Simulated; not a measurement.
Data:

CaSi2:
```cif
data_Ca3Si6
_chemical_formula_sum 'Ca3 Si6'
_space_group_name_H-M_alt 'R-3m :H'
_space_group_IT_number 166
_space_group_name_Hall '-R 3 2"'
_cell_length_a 3.84315
_cell_length_b 3.84315
_cell_length_c 15.84746
_cell_angle_alpha 90.000
_cell_angle_beta 90.000
_cell_angle_gamma 120.000
loop_
_atom_site_label
_atom_site_type_symbol
_atom_site_symmetry_multiplicity
_atom_site_Wyckoff_symbol
_atom_site_fract_x
_atom_site_fract_y
_atom_site_fract_z
_atom_site_occupancy
Ca1 Ca 3 a 0.00000 0.00000 0.00000 1
Si1 Si 6 c 0.00000 0.00000 0.19741 1
```
(The calculation used a cell of 3 atoms; values per cell refer to that cell.)

This is the PBE-relaxed structure.

Task: All from the unnamed program at the PBE level (PAW), unless another level is named. Predict the electronic character.

Result: metallic (no gap).

Task: Next, the formation energy from the elements (no fitted shifts)?

Result: -0.38 eV/atom.

Task: Give the density of states at the Fermi level.

Result: 0.24 states/eV per atom (mean over ±0.08 eV).

The first step of the workflow began from a Materials Project structure, measured or hypothetical; the Crystallography Open Database copy checked does not list it. COD files the formula under space group No. 164, so this cell is another polymorph or a model. Its standing as an ambient phase is unchecked. The PBE relaxation kept the symmetry of its start; of distortions, only those at the zone centre were tested. The references are the lowest solids computed at this level, not always the standard phases.

Potentials: the later of the program's two PAW sets.
